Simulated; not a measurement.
ZnSe:
```
CELL_PARAMETERS angstrom
      0.00000     2.65806     2.65806
      2.65806     0.00000     2.65806
      2.65806     2.65806     0.00000
ATOMIC_POSITIONS crystal
  Se 0.00000 0.00000 0.00000
  Zn 0.50000 0.50000 0.50000
```

Relaxed with r²SCAN. Special points in fractions of this cell's reciprocal vectors: Γ (0.000, 0.000, 0.000); X (0.500, 0.000, 0.500); U (0.625, 0.250, 0.625); K (0.375, 0.375, 0.750); L (0.500, 0.500, 0.500); W (0.500, 0.250, 0.750).

Problem. List the band energies nearest the Fermi level at these points for DFT-r²SCAN with PAW potentials.

Solution. In eV from the Fermi level; about four levels below and three above (degenerate sets whole), none deeper than 8.9 eV; … stands for higher levels left out; points with the same levels are listed once.

```
k                                below        above
-  -----------------------------------  -----------
Γ  -6.86 -6.86 -6.86 -0.52 -0.52 -0.52       1.55 …
X              -5.28 -2.59 -2.59 -0.64       5.38 …
U              -6.55 -4.59 -4.50 -1.81  1.54 7.18 …
L        -6.75 -6.75 -5.85 -0.15 -0.15       3.90 …
W              -6.47 -4.07 -4.07 -3.81  3.43 6.54 …
```

Space group Fm-3m (rock salt). This is a known high-pressure phase of the composition, computed here at zero pressure and temperature. Symmetry was held in the r²SCAN relaxation; its stability against distortions is not shown here. Scalar-relativistic: spin–orbit coupling is off unless named, which matters more the heavier the elements.

Potentials: the later of the program's two PAW sets.
